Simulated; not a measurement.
LiF:
```cif
data_F2Li2
_chemical_formula_sum 'Li2 F2'
_space_group_name_H-M_alt 'P63/mmc'
_space_group_IT_number 194
_space_group_name_Hall '-P 6c 2c'
_cell_length_a 3.28020
_cell_length_b 3.28020
_cell_length_c 3.99945
_cell_angle_alpha 90.000
_cell_angle_beta 90.000
_cell_angle_gamma 120.000
loop_
_atom_site_label
_atom_site_type_symbol
_atom_site_symmetry_multiplicity
_atom_site_Wyckoff_symbol
_atom_site_fract_x
_atom_site_fract_y
_atom_site_fract_z
_atom_site_occupancy
Li1 Li 2 d 0.66667 0.33333 0.25000 1
F1 F 2 c 0.33333 0.66667 0.25000 1
```

Relaxed at zero pressure with plane-wave PAW r²SCAN.

Question: The volume is lowered by 3 % and shape and atoms relax at that volume. What pressure results, and how do the axes share the change?

Answer: 2.1 GPa; a -1.0 %, b -1.0 %, c -0.9 %; the energy rises by 2 meV/atom.

Question: The gap sampled on the k-mesh is 8.53 eV before. And after?

Answer: 8.70 eV.

Question: Give the new structure.

Answer: 
Space group P6₃/mmc (No. 194); a = 3.2459 Å, b = 3.2459 Å, c = 3.9618 Å, α = 90.00°, β = 90.00°, γ = 120.00°

```
atom  site  symmetry       x       y       z
----  ----  --------  ------  ------  ------
Li      2d      -6m2  0.6667  0.3333  0.2500
F       2c      -6m2  0.3333  0.6667  0.2500
```

The phase is kept; no other phase was compared at this pressure.

Space group P6_3/mmc. The start of the workflow was typed in or built on a structure type; neither database checked (COD, Materials Project) lists it. It is not the phase usual at ambient conditions (space group No. 225). The cell was relaxed with r²SCAN under the symmetry of its start; whether a distortion lowers the energy is not shown.

Potentials: the later of the program's two PAW sets.
